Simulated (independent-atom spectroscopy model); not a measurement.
**X-ray reflectivity of W / Al₂O₃**

Model calculation of the specular X-ray reflectivity by Parratt recursion with Névot-Croce roughness and Henke factors; no beam divergence or background; θ is the grazing angle of incidence, not 2θ. Photon energy 8047.8 eV; layers from the top.

```
layer  density (g/cm³)  thickness (nm)  roughness of its top (nm)
    W            17.16            9.55                       0.56
Al₂O₃             3.95       substrate                       0.88
```

(θ (°), log₁₀ R): (0.100, -0.01), (0.150, -0.02), (0.200, -0.03), (0.250, -0.04), (0.300, -0.06), (0.350, -0.08), (0.400, -0.11), (0.450, -0.16), (0.500, -0.25), (0.550, -0.43), (0.600, -0.78), (0.650, -1.40), (0.700, -2.06), (0.750, -1.82), (0.800, -1.66), (0.850, -1.70), (0.900, -1.87), (0.950, -2.17), (1.000, -2.58), (1.050, -2.99), (1.100, -2.99), (1.150, -2.82), (1.200, -2.75), (1.250, -2.79), (1.300, -2.92), (1.350, -3.14), (1.400, -3.41), (1.450, -3.68), (1.500, -3.80), (1.550, -3.77), (1.600, -3.73), (1.650, -3.75), (1.700, -3.83), (1.750, -3.96), (1.800, -4.14), (1.850, -4.33), (1.900, -4.49), (1.950, -4.58), (2.000, -4.62), (2.050, -4.65), (2.100, -4.71), (2.150, -4.81), (2.200, -4.93), (2.250, -5.07), (2.300, -5.21), (2.350, -5.33), (2.400, -5.43), (2.450, -5.51), (2.500, -5.59), (2.550, -5.68)

The reflectivity stays below one half from 0.55° on. Away from its ends the grid shows 3 minima deeper than 0.02 in log₁₀ R, and log₁₀ R is -5.7 at 2.55°.
